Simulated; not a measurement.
Starting cell, hypothetical YSi (rock salt):

```
CELL_PARAMETERS angstrom
      0.00000     2.87174     2.87174
      2.87174     0.00000     2.87174
      2.87174     2.87174     0.00000
ATOMIC_POSITIONS crystal
  Si 0.00000 0.00000 0.00000
  Y  0.50000 0.50000 0.50000
```

In this cell atom 2 (Y, nearest neighbour Si at 2.872 Å; its periodic images, 4.1 Å or more away, move with it) is moved by s towards the nearest neighbour, unit vector (-1.000, 0.000, 0.000); all other atoms and the cell stay fixed.

These are PBEsol (plane waves to 420 eV, PAW, scalar-relativistic) values and carry that method's errors. k mesh 11×11×11 (Γ-centred), Fermi-Dirac smearing 0.05 eV. The energy includes the smearing's −TS. With partly filled bands, energies and forces of such displacements shift with the k mesh and the smearing. YSi is run without spin polarisation. YSi was placed on the rocksalt prototype; in this space group it isn't among the measured cells at hand, so it is a hypothetical phase, unless it forms under other conditions. YSi was relaxed with its symmetry unable to fall. ΔE is measured from the undisplaced structure. The last digit holds for this mesh only.

| s (Å) | ΔE (meV/cell) |
|---|---|
| -0.570 | 1310.3 |
| -0.456 | 760.3 |
| -0.342 | withheld |
| -0.228 | 161.1 |
| -0.114 | 38.3 |
| 0.000 | 0.0 |
| 0.114 | 38.3 |
| 0.228 | 161.1 |
| 0.342 | withheld |
| 0.456 | 760.3 |
| 0.570 | 1310.3 |

Task: Fit an even polynomial form (powers 2, 4, 6) to the given rows and predict ΔE at s = 0.342.

Result: Least squares on the 9 given rows: ΔE = (2899)·s² + (3915)·s⁴ + (-1306)·s⁶, in meV/cell with s in Å; root-mean-square residual 0.04 meV/cell. At 0.342 the fit gives 390.5 meV/cell; the calculation gives 390.9 meV/cell, so the interpolation is off by -0.4 (-0.1 %). The quadratic term alone would give 339.1 meV/cell.

(For displaced atoms, the force is minus the slope of the energy, and its curvature is a force constant, which sets phonon frequencies.)
